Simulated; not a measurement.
TiS$_{2}$ (CdI2 type), relaxed with LDA (plane waves, PAW): a = b = 3.315 Å, c = 5.447 Å, α = β = 90.00°, γ = 120.00°.

| Property | Value |
|---|---|
| ΔH_f (eV/atom) | -1.39 |
| B₀ by P(V) fit (GPa) | 42.2 |

Task: The same phase is relaxed and computed with PBE+D3(BJ) in the same code. What are the cell and these values now?

Result: a = 3.3602 Å, b = 3.3602 Å, c = 5.5241 Å, α = 90.00°, β = 90.00°, γ = 120.00°.

* **ΔH_f (eV/atom)**: -1.34
* **B₀ by P(V) fit (GPa)**: 38.2

Weakly bound layers, chains or molecules computed without a dispersion correction, so cells and soft constants are ill determined: TiS2, CdI2 type with LDA. All cells were relaxed under the symmetry of their starts (and spin orders); stability against distortions was not tested throughout. Rows with no word on spin ran without spin polarisation.

Potentials: the earlier of the program's two PAW sets. The files were generated under PBE; for other functionals the program regenerates the frozen cores, and for LDA and PBEsol the local potential too.

The program is a plane-wave DFT code.

Formation energies count from the lowest solids of the elements computed at the same level, not from gases.
